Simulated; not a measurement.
A starting guess for Co2SiB2:

```xyz
5
Lattice="1.4206 -5.3708 0.0000 1.4206 5.3708 0.0000 0.0000 0.0000 2.8140" Properties=species:S:1:pos:R:3 pbc="T T T"
Si     0.0000     0.0000     0.0000
Co     1.4206     1.5783     1.4070
Co     1.4206    -1.5783     1.4070
B      1.4206     3.1603     0.0000
B      1.4206    -3.1603     0.0000
```

Spin-polarised; directions of the starting spins, atom by atom: 0 ↑ ↑ 0 0.

Q: What pressure and largest force component does PBE (plane waves, PAW) find here?

A: 7.4 GPa and 1.50 eV/Å.

Q: Cell and atoms are relaxed under the start's symmetry. What changes?

A: The volume grows by 0.1 % and the energy changes by -54 meV/atom; space group Cmmm. Structure at the end of this first relaxation, on a coarse k-mesh:
```xyz
5
Lattice="1.5041 -5.2320 0.0000 1.5041 5.2320 0.0000 0.0000 0.0000 2.7318" Properties=species:S:1:pos:R:3 pbc="T T T"
Si     0.0000     0.0000     0.0000
Co     1.5041     1.4236     1.3659
Co     1.5041    -1.4236     1.3659
B      1.5041     3.0715     0.0000
B      1.5041    -3.0715     0.0000
```

The start of the workflow was typed in or built on a structure type; neither database checked (COD, Materials Project) lists it. Its standing as an ambient phase is unchecked. Symmetry was held in the PBE relaxation; its stability against distortions is not shown here. The workflow began spin-polarised and lost its moments.

Potentials: the later of the program's two PAW sets.
